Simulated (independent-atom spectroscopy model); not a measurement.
Simulated without chemical shifts from Dirac-Slater cross sections, dipole angular factors and TPP-2M paths; analyser transmission is flat. The TPP-2M gap parameter is set to 0, which shortens the paths if the solid is an insulator. At this photon energy non-dipole terms are ignored and TPP-2M is extrapolated. Listed are full shells bound by more than 14 eV, with kinetic energy above 150 eV and area above 1 % of the strongest (a doublet is listed only if both partners pass the cuts on binding and kinetic energy, and then whole if its stronger partner passes 1 %); Auger lines and the 2s levels of N, O and F are left out, and shallow levels are bands in real solids. Conditions: photon energy 9251.7 eV, 54.7° between source and analyser; density 3.344 g/cm³.

Problem. Which composition gives this spectrum?

```csv
binding energy (eV),relative intensity
51.1,1.6
149.7,2.4
398.7,2.9
403.6,1.6
498.0,11.8
1839.0,31.7
4492.0,100.0
```

In this model the signal per atom, relative to the largest, is 1.00 for the peak at 4492.0, 0.317 for the peak at 1839.0.

A. ScSi
B. ScSi₂
C. Sc₅Si₃
D. Sc₂Si

Solution. A. Assignments: 51.1 Sc 3s, 149.7 Si 2s, 398.7 Sc 2p3/2, 403.6 Sc 2p1/2, 498.0 Sc 2s, 1839.0 Si 1s, 4492.0 Sc 1s. Intensity over signal per atom gives Sc 100.0/1.00 ≈ 100, Si 31.7/0.317 ≈ 100, in the ratio 1 : 1.
